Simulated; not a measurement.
Input:

Input:
```yaml
crystal:
  lattice:
    - [0.0, 3.3279876468, 3.3279876468]
    - [3.3279876468, 0.0, 3.3279876468]
    - [3.3279876468, 3.3279876468, 0.0]
  atoms:
    - { symbol: Sn, position: [0.5, 0.5, 0.5] }
    - { symbol: Sn, position: [0.75, 0.75, 0.75] }
kpoints:
  mp_grid: { grid: [11, 11, 11] }
  band_path:
    path:
      - [[0.0, 0.0, 0.0], [0.5, 0.0, 0.5], [0.625, 0.25, 0.625]]  # Γ-X-U
      - [[0.375, 0.375, 0.75], [0.0, 0.0, 0.0], [0.5, 0.5, 0.5], [0.5, 0.25, 0.75], [0.5, 0.0, 0.5]]  # K-Γ-L-W-X
    npoints: 18
basis: { xc_grid: 2 }
hamiltonian:
  xc: pbe
  pseudopotentials: { kind: paw }
scf:
  n_extra_bands: 8
  convergence: { dr2_threshold: 0.0000000001 }
  occupations: { method: gaussian, width: 0.1 }
checkpoint: { write: metal.run }
output:
  forces: true
  stress: true
  eigenvalues: true
  cutoff_correction: 700 eV
  dos:
    e_range: [-15.0, 12.0]
    de: 0.05
    nscf_kmesh: { grid: [16, 16, 16] }
    projected: { site_lists: { cell: [Sn] } }
```

Output (shortened):

```
Pseudopotential: Sn, paw, valence charge 14
Functional definition: PBE
Crystal: 2 atoms, lattice volume = 73.718 Å³
Basis set: ecut = 420 eV, 1459 PW (Γ), exchange–correlation on 64×64×64 points (8 copies of the dense FFT grid, shifted against one another)
Bands: 22, of which v1, the nominal top of the filled ones, is band 14 counted from 1 (13 counted from 0)
Symmetry: 48 space group operations
Space group: Fd-3m (ITA 227), of the structure as read, at distance tolerance 4.2e-5 Å
k-points: 56 of 1331
SCF iter   1: F=—  HF=-12048.425457 eV  |F-HF|=—  |Δ(HF+E_count)|=         —  Δρ=8.95e-4  dr2=1.11e-3  ethr=1.77e-3  ⟨swp⟩=7.1  Hψ=6758  notcnv=0  defer=14
preconditioner: auto → Kerker (q_TF=auto, 2.322 Å⁻¹)
SCF iter   2: F=—  HF=-12048.424493 eV  |F-HF|=—  |Δ(HF+E_count)|=   9.64e-4  Δρ=6.69e-4  dr2=8.62e-4  ethr=3.97e-6  ⟨swp⟩=2.0  Hψ=2364  notcnv=0  defer=20
SCF iter   3: F=—  HF=-12048.424562 eV  |F-HF|=—  |Δ(HF+E_count)|=   6.87e-5  Δρ=3.80e-4  dr2=3.28e-4  ethr=3.08e-6  ⟨swp⟩=2.7  Hψ=1865  notcnv=0  defer=20
SCF iter   4: F=—  HF=-12048.424733 eV  |F-HF|=—  |Δ(HF+E_count)|=   1.72e-4  Δρ=3.22e-4  dr2=6.06e-5  ethr=1.17e-6  ⟨swp⟩=3.0  Hψ=1829  notcnv=0  defer=20
SCF iter   5: F=—  HF=-12048.424749 eV  |F-HF|=—  |Δ(HF+E_count)|=   1.50e-5  Δρ=1.75e-4  dr2=1.72e-5  ethr=2.17e-7  ⟨swp⟩=3.0  Hψ=1857  notcnv=0  defer=20
SCF iter   6: F=—  HF=-12048.424746 eV  |F-HF|=—  |Δ(HF+E_count)|=   2.31e-6  Δρ=2.34e-5  dr2=3.73e-7  ethr=6.15e-8  ⟨swp⟩=2.0  Hψ=1821  notcnv=0  defer=20
SCF iter   7: F=—  HF=-12048.424747 eV  |F-HF|=—  |Δ(HF+E_count)|=   3.98e-7  Δρ=2.04e-6  dr2=2.16e-9  ethr=1.33e-9  ⟨swp⟩=2.0  Hψ=1832  notcnv=0  defer=20
SCF iter   8: F=-12048.424747 eV  HF=-12048.424747 eV  |F-HF|=4.58e-10  |Δ(HF+E_count)|=   8.53e-9  Δρ=3.57e-7  dr2=7.99e-11  ethr=1.00e-12  ⟨swp⟩=8.2  Hψ=6811  notcnv=0
SCF 1 converged in 8 iterations: F = -12048.424747 eV  dr2 = 7.99e-11
NSCF: frozen V_eff on 110 k-points
NSCF: frozen V_eff on 145 k-points
SCF converged after 8 iterations
Free energy (F): -12048.424747 eV
Harris-Foulkes:  -12048.424747 eV  (|F-HF|=4.58e-10)
Internal energy: -12048.423161 eV  (E = F + TS)
E sigma→0 (E₀):  -12048.423954 eV
Entropy (-TS):   -0.001586 eV (-0.793 meV/atom)
Estimated correction to a cutoff of 700 eV: -0.001705 eV
Fermi energy:    6.865249 eV
--- Per-component energies (eV) ---
  E_band       = -270.298218
  E_kinetic    = 372.989286
  E_local      = -2394.630853  (includes V_loc(G=0)·N_el)
  E_nonlocal   = -64.177044
  E_hartree    = 1360.252722
  E_xc         = -763.490311
  E_vxc        = -190.159167  (∫ρ·V_xc dr)
  E_paw        = -8275.205163  (= ΣΔE_a)
  E_vpaw       = -714.826102  (= ΣTr[D̂ρ^β])
  E_aug_tail   = -0.000001  (compensation charges beyond the density's cutoff)
  E_ewald      = -2284.161798
  E_smearing   = -0.001586  (= −TS)
  E_closure    = 0.000000  (closes the sum)
  Σ components = -12048.424747   (vs F -12048.424747, Δ=0.00e0)
  [band-id]    e_kinetic+e_local+e_nonlocal+2·e_hartree+e_vxc+e_vpaw+e_augmentation_tail = -270.298437   (vs E_band -270.298218, Δ=-2.19e-4)
--- Forces (eV/Å), atoms counted from 1 ---
  atom   1  Sn     0.00000000     0.00000000     0.00000000
  atom   2  Sn     0.00000000     0.00000000     0.00000000
  max |Σ_I F_I| component: 1.02e-16 eV/Å
--- Stress (GPa, compression-positive) ---
       -0.000019       0.000000       0.000000
        0.000000      -0.000019       0.000000
        0.000000       0.000000      -0.000019
  P = ⅓ Tr σ =  0.0000 GPa ( 0.000 kbar)
--- Band table (eV; the first three rows and the last of 56) ---
  k-point 0: bands = ["-14.6511", "-14.6511", "-14.6511", "-14.6015", "-14.6015", "-14.3488", "-14.3488", "-14.3488", "-14.3474", "-14.3474", "-3.2175", "5.7507", "6.9867", "6.9867", "6.9867", "9.0481", "9.0481", "9.0481", "11.8648", "14.6743", "14.6743", "15.1836"]
  k-point 1: bands = ["-14.6563", "-14.6563", "-14.6494", "-14.5945", "-14.5945", "-14.3639", "-14.3639", "-14.3509", "-14.3335", "-14.3335", "-3.1435", "5.0102", "6.8409", "6.8409", "7.2683", "9.2391", "9.2391", "9.3389", "12.2625", "14.1119", "14.1119", "14.8893"]
  k-point 2: bands = ["-14.6656", "-14.6656", "-14.6447", "-14.5803", "-14.5803", "-14.3789", "-14.3789", "-14.3566", "-14.3216", "-14.3216", "-2.9257", "3.8082", "6.5380", "6.5380", "7.2580", "9.6314", "9.6314", "10.2340", "13.0276", "13.7025", "13.7025", "14.6779"]
  k-point 55: bands = ["-14.7095", "-14.7033", "-14.5526", "-14.5171", "-14.4901", "-14.4682", "-14.4595", "-14.4289", "-14.2790", "-14.2728", "-0.6051", "-0.0377", "3.9830", "4.4363", "9.4635", "10.4137", "11.0777", "11.1761", "14.7535", "15.6839", "16.6143", "17.3741"]
```

Cost: very roughly 22 core-seconds on shared cores.

This is a known low-temperature phase of the composition, computed here at zero pressure and temperature. The cell was relaxed with PBE under the symmetry of its start; its stability against distortions is not shown here. Spin–orbit coupling is left out wherever it is not named.

Potentials: the later of the program's two PAW sets.

The program is a plane-wave DFT code.
